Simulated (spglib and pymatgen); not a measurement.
Space group Im-3m (No. 229); a = b = c = 2.506 Å, α = β = γ = 90.00°

```tsv
atom	site	symmetry	x	y	z
Be	2a	m-3m	0.0000	0.0000	0.0000
```

Problem. What layers does a cut along (111) meet, and what is the surface unit cell?

Solution. Surface mesh 3.544 Å × 3.544 Å, angle 120.0°, area 10.88 Å². The stacking repeats (up to a lateral shift) every 0.723 Å. Layers (atoms within 0.1 Å grouped), per mesh:

| layer | height (Å) | atoms | gap to next (Å) |
|---|---|---|---|
| 1 | 0.00 | Be | 0.72 |

The structure is the DFT-relaxed one (GGA, GGA+U or r2SCAN) of Materials Project entry mp-20. Worked out with spglib and pymatgen to 0.01 Å.
